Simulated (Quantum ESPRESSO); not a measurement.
Quadrupole interaction in Si7Ge (changed cell)

```
GeSi7
1.0
    5.50059     0.00000     0.00000
    0.00000     5.50059     0.00000
    0.00000     0.00000     5.50059
Ge Si
1 7
Direct
  0.25000   0.75000   0.25000
  0.99697   0.00303   0.50303
  0.25000   0.25000   0.75000
  0.99697   0.49697   0.99697
  0.75000   0.75000   0.75000
  0.50303   0.00303   0.99697
  0.75000   0.25000   0.25000
  0.50303   0.49697   0.50303
```
The cell was made here from a computed Materials Project entry: one of 8 Si replaced by Ge, cell and atoms relaxed (PBE without dispersion, pw.x of a modified build of Quantum ESPRESSO, symmetry kept). The parent is Si in Fd-3m; whether this form has been observed was not checked. The swapped cell is a model, not a known phase. Stability against distortions was not tested.

Computed: field gradients by PBE PAW (JTH datasets; density from pw.x of Quantum ESPRESSO, gradients reconstructed from it by a script), 20 Ha, k-mesh 4×4×4 through Γ.

```csv
site,site symmetry,Vzz (a.u.),η_Q,∣C_Q∣ (MHz)
Ge (atom 1),-43m,0,–,0 (⁷³Ge)
"Si1 (atoms 2, 4, 6, 8)",3m,0.059,0.00,–
"Si2 (atoms 3, 5, 7)",-42m,under 0.02,–,–
```

Quadrupole moments taken as inputs (sizes, barn, from the tables of PySCF and pymatgen): ⁷³Ge 0.196.

Convention: |Vzz| is the largest principal value, η_Q = (Vxx − Vyy)/Vzz, |C_Q| = |eQVzz/h|. Cores are frozen. Against all-electron runs on small test molecules, this scheme's |Vzz| missed by −6 % on Si.
